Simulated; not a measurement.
Data:

NaSnN:
```xyz
6
Lattice="3.3666 0.0000 0.0000 -1.6833 2.9156 0.0000 0.0000 0.0000 11.0152" Properties=species:S:1:pos:R:3 pbc="T T T"
Sn     0.0000     0.0000     0.0104
Sn     0.0000     0.0000     5.5181
Na     0.0000     1.9437     2.6911
Na     1.6833     0.9719     8.1987
N      1.6833     0.9719     1.0947
N      0.0000     1.9437     6.6023
```

This is the PBE-relaxed structure.

### Question
All from plane-wave PAW PBE, unless another level is named. Give the formation energy from the elements (no fitted shifts).

### Answer
-6.1 kJ/mol-atom.

### Question
Give the weight of the valence-edge state by species (Voronoi cells).

### Answer
N 62 %, Sn 27 %, Na 11 %.

### Question
Give the conduction-band minimum.

### Answer
at Γ.

Space group P6_3mc. The workflow started from an entry of the Crystallography Open Database (COD, 220 K). Its standing as an ambient phase is unchecked. The PBE relaxation kept the symmetry of its start; its stability against distortions is not shown here. The references are the lowest solids computed at this level, not always the standard phases (solids in place of the gases). Spin–orbit coupling is left out wherever it is not named.

Potentials: the later of the program's two PAW sets.
